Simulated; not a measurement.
TiPbO3:
```xyz
5
Lattice="3.8846 0.0000 0.0000 0.0000 3.8846 0.0000 0.0000 0.0000 3.8846" Properties=species:S:1:pos:R:3 pbc="T T T"
Ti     1.9423     1.9423     1.9423
Pb     0.0000     0.0000     0.0000
O      1.9423     0.0000     1.9423
O      0.0000     1.9423     1.9423
O      1.9423     1.9423     0.0000
```

Relaxed with LDA.

Question: Decompose the optical modes at the zone centre into irreducible representations, and say which are infrared and Raman allowed.

Answer: Point group m-3m: Γ_opt = 3T1u + T2u. Infrared: T1u. Raman: none.

Question: Assign frequencies (DFPT, LDA (plane waves, PAW); without the LO–TO term).

Answer: T1u 143i, T1u 120, T2u 226, T1u 505 cm⁻¹.

Space group Pm-3m (cubic perovskite). This is a known high-temperature phase of the composition, computed here at zero pressure and temperature. Symmetry was held in the LDA relaxation. At this level the phase is dynamically unstable (imaginary phonons). No spin polarisation was allowed. Scalar-relativistic: spin–orbit coupling is off unless named, which matters more the heavier the elements.

Potentials: the earlier of the program's two PAW sets. The files were generated under PBE; for other functionals the program regenerates the frozen cores, and for LDA and PBEsol the local potential too.
